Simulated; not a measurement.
An input for a plane-wave PAW code:

```yaml
crystal:
  lattice:
    - [3.8744424247, 0.0, 0.0]
    - [0.0, 3.8744424247, 0.0]
    - [0.0, 0.0, 3.8744424247]
  atoms:
    - { symbol: Cm, position: [0.0, 0.0, 0.0], spin: 6.8, spin_axis: [0.0, 0.0, 1.0] }
    - { symbol: Te, position: [0.5, 0.5, 0.5] }
basis:
  ecutwfc: 420
  ecutrho_ratio: 4
kpoints:
  mp_grid: { grid: [8, 8, 8] }
hamiltonian:
  xc: pbe
  hubbard:
    sites:
      - { species: Cm, l: f, u_eff: 4.0, starting_ns: start.occupation_matrices }
    ns_hold: { iters: 6 }
scf:
  occupations: { method: gaussian, width: 0.05 }
  lower_state_search: "off"
output:
  forces: true
  stress: true
  eigenvalues: true
  populations: true
  hubbard: { sites: [{ species: Cm, l: f }] }
magnetization:
  noncollinear: true
  spin_orbit: true
```

The file start.occupation_matrices holds the open shells' occupation matrices from the run at the neighbouring geometry.

This is a trial structure: such lanthanide and actinide compounds mostly take the rock-salt structure.

Q: Before reading the output: what should come out?

A: Pressure -1.2 GPa, gap on the mesh zero (metallic), site spin moments Cm 6.18 μB (PBE+U+SOC). On the Cm 5f shell the spin moment is 6.64 μB and the orbital moment 0.15 μB, parallel to it, 6.79 μB net (projected on atomic orbitals, along the moments' axis).

The output:

```
Te: projections on atomic orbitals take those of the free atom [Kr] 4d10 5s2 5p4, of charge +0.00 (hamiltonian.pseudopotentials.projection_atoms); the dataset's partial waves leave at most 2.3e-7 of an orbital's norm unspanned inside its sphere
hamiltonian.hubbard.sites[].starting_ns: atoms 0 take their starting occupation matrices from start.occupation_matrices, whose run converged
band count auto-derived: 48, from the close of a first SCF at 42 (N_el = 34.0; filled up to band 34; 42 by the electrons, moments and atoms)
Pseudopotentials: kind: paw_fr
Pseudopotential: Cm, paw_fr, valence charge 18, recommended cutoff 420 eV (normal), Cm.paw#standard-fr
Pseudopotential: Te, paw_fr, valence charge 16, recommended cutoff 420 eV (normal), Te.paw#standard-fr
Crystal: 2 atoms, lattice volume = 58.160 Å³
Basis set: ecut = 420 eV, 1141 PW (Γ), exchange–correlation on 54×54×54 points (8 copies of the dense FFT grid, shifted against one another)
Bands: 42, of which v1, the nominal top of the filled ones, is band 34 counted from 1 (33 counted from 0)
Symmetry: 8 space group operations + 8 with time reversal
Magnetic group: BNS 123.345 (UNI 1005), of the structure as read, at distance tolerance 3.9e-5 Å
k-points: 75 of 512 (time reversal used)
Projection manifold: j_resolved (fully-relativistic pseudo-atomic orbitals)
Initial density: superposition of atomic densities (chi_scale 0.1, normalization cell, long waves kept (reshape's long-wave potential 0.00 eV rms))
Starting moments: Σ|m| = 6.8 μB on 1 of 2 sites
Initial wavefunctions: pseudopotential atomic-orbital guess
Functional: x = pbe(κ = 0.804, μ = 0.21951), c = pbe(β = 0.06672)
```

SCF trace (energy estimate counted from the last row; the run made several SCF loops, for ionic steps, more bands or searches for a lower state, numbered loop.iteration):
```
iteration   ΔE (eV)  density residual (eV)  M (μB)
      1.1     0.280                 4.22e0  7.19e0
      1.2     2.484                9.82e-1  7.38e0
      1.3     1.957                3.10e-1  7.42e0
      1.4     1.118                2.41e-3  7.45e0
      1.5     0.525                1.02e-3  7.47e0
      1.6     0.252                6.93e-4  7.48e0
      1.7  -8.0e-06                1.42e-4  7.49e0
      1.8   1.6e-05                1.81e-5  7.49e0
      1.9   5.0e-06                6.81e-6  7.49e0
     1.10   1.0e-06                4.35e-7  7.49e0
     1.11   1.0e-06                7.46e-8  7.49e0
      2.1   1.0e-06                7.45e-8  7.49e0
      2.2     0.000                5.05e-8  7.49e0
```

```
SCF 2 converged in 2 iterations: F = -23291.343269 eV  dr2 = 5.05e-8
SCF converged after 13 iterations (11 of them on 42 bands)
Magnetization: |M| = 7.4919 μB,  M = ( 0.0000,  0.0000, +7.4919) μB
Absolute magnetization: 7.6486 μB (∫|m|, with the PAW one-centre terms)
  site 0: m = ( 0.0000,  0.0000, +7.0154) μB, |m| = 7.0154 μB  (R = 1.38 Å)
  site 1: m = (+0.0000,  0.0000, -0.0628) μB, |m| = 0.0628 μB  (R = 1.38 Å)
Free energy (F): -23291.343269 eV
E sigma→0 (E₀):  -23291.343122 eV
Entropy (-TS):   -0.000293 eV (-0.147 meV/atom)
Fermi energy:    14.247287 eV
--- Per-component energies (eV) ---
  E_band       = -207.388513
  E_kinetic    = 537.907355
  E_local      = -2756.111346  (includes V_loc(G=0)·N_el)
  E_nonlocal   = 463.189713
  E_hartree    = 1356.940334
  E_xc         = -300.696535
  E_vxc        = -297.129563  (∫ρ·V_xc dr)
  E_hubbard    = 0.130242  (on-site DFT+U / exact-exchange correction)
  E_vhub       = -13.819230  (the Hubbard potential's part of the band-sum identity)
  E_paw        = -18676.275892  (= ΣΔE_a)
  E_vpaw       = -855.299924  (= ΣTr[D̂ρ^β])
  E_aug_tail   = -0.000203  (compensation charges beyond the density's cutoff)
  E_ewald      = -3916.426644
  E_smearing   = -0.000293  (= −TS)
--- Hubbard shell moments (per corrected site; Tr N, ν in electrons; μ in μ_B) ---
  shell 0: Tr N=7.0398  μ_S=(+0.0000,  0.0000, +6.6430)  μ_L=(+0.0000, +0.0000, +0.1544)  μ=(+0.0000, +0.0000, +6.7974)  ν=0.5293 along (+0.000, +0.000, +1.000)
--- Specified on-site occupations, and those of the state reported ---
  electrons in the specified blocks: 7.0410 specified, 7.0398 found
  site 0 (l=f): largest change of an orbital's occupation 0.0010; electrons 7.0410 specified, 7.0398 found; spectral distance 0.0012
--- Forces (eV/Å), atoms counted from 1 ---
  atom   1  Cm     0.00000000     0.00000000     0.00000000
  atom   2  Te     0.00000000     0.00000000     0.00000000
--- Stress (GPa, compression-positive) ---
       -1.199539       0.000000       0.000000
        0.000000      -1.199539       0.000000
        0.000000       0.000000      -1.190007
  P = ⅓ Tr σ = -1.1964 GPa (-11.964 kbar)
--- Löwdin populations: 2 sites ---
  site symbol       q [e]
     0     Cm     17.9861
     1     Te     15.9422
--- Occupation matrices: 1 shell (run DFT+U table (all-electron-ortho-atomic); ε = 8.77e-3) ---
  Cm0 f_5F spinor Tr n = 7.0398  λ = 0.004 0.004 0.004 0.005 0.006 0.006 0.024 0.997 0.997 0.997 0.998 0.999 0.999 0.999
```

Total energies depend on the potentials used, so only differences within one code and one set of settings carry meaning.

With a Hubbard U or exact exchange the result depends on the state in which the open shell ends, and a lower one can't be excluded. Site moments are of spin, integrated over Gaussian weights of 0.5 Å, which gives about a tenth less on f atoms than spheres do. Only parallel moments were tried, so the real magnetic order may be another.

Time and hardware: of two timed runs behind this (inputs of 2 atoms), the shorter took 56 s of wall time and the longer 84 s, on 4 threads (processor not recorded). Among them: PBE+U single point with spin-orbit coupling, 56 s. The program was a development build.
